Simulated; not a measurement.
LaZrNO2:
Space group I2₁2₁2₁ (No. 24); a = 5.8826 Å, b = 5.8915 Å, c = 8.1785 Å, α = 90.00°, β = 90.00°, γ = 90.00°

| atom | site | symmetry | x | y | z |
|---|---|---|---|---|---|
| La | 4a | 2.. | 0.2716 | 0.0000 | 0.2500 |
| Zr | 4b | .2. | 0.2500 | 0.4844 | 0.0000 |
| N | 4c | ..2 | 0.5000 | 0.2500 | 0.0639 |
| O | 4a | 2.. | 0.1412 | 0.5000 | 0.2500 |
| O | 4c | ..2 | 0.0000 | 0.2500 | 0.5593 |
(The calculation used a cell of 10 atoms; values per cell refer to that cell.)

Relaxed at zero pressure with the unnamed program at the r²SCAN level (PAW).

Task: The volume is raised by 3 % and shape and atoms relax at that volume. What pressure results, and how do the axes share the change?

Result: -4.8 GPa; a 0.7 %, b 1.1 %, c 1.2 %; the energy rises by 7 meV/atom.

Task: The gap sampled on the k-mesh is 2.67 eV before. And after?

Result: 2.62 eV.

Task: Give the new structure.

Result: 
Space group I2₁2₁2₁ (No. 24); a = 5.921 Å, b = 5.958 Å, c = 8.276 Å, α = 90.00°, β = 90.00°, γ = 90.00°

| atom | site | symmetry | x | y | z |
|---|---|---|---|---|---|
| La | 4a | 2.. | 0.2735 | 0.0000 | 0.2500 |
| Zr | 4b | .2. | 0.2500 | 0.4835 | 0.0000 |
| N | 4c | ..2 | 0.5000 | 0.2500 | 0.0629 |
| O | 4a | 2.. | 0.1417 | 0.5000 | 0.2500 |
| O | 4c | ..2 | 0.0000 | 0.2500 | 0.5610 |

The phase is kept; no other phase was compared at this pressure.

Space group I2_12_12_1. The start of the workflow was typed in or built on a structure type; neither database checked (COD, Materials Project) lists it. Its standing as an ambient phase is unchecked. The r²SCAN relaxation kept the symmetry of its start; its stability against distortions is not shown here. The run is not spin-polarised. Spin–orbit coupling is left out wherever it is not named.

Potentials: the earlier of the program's two PAW sets. The files were generated under PBE; for other functionals the program regenerates the frozen cores, and for LDA and PBEsol the local potential too.
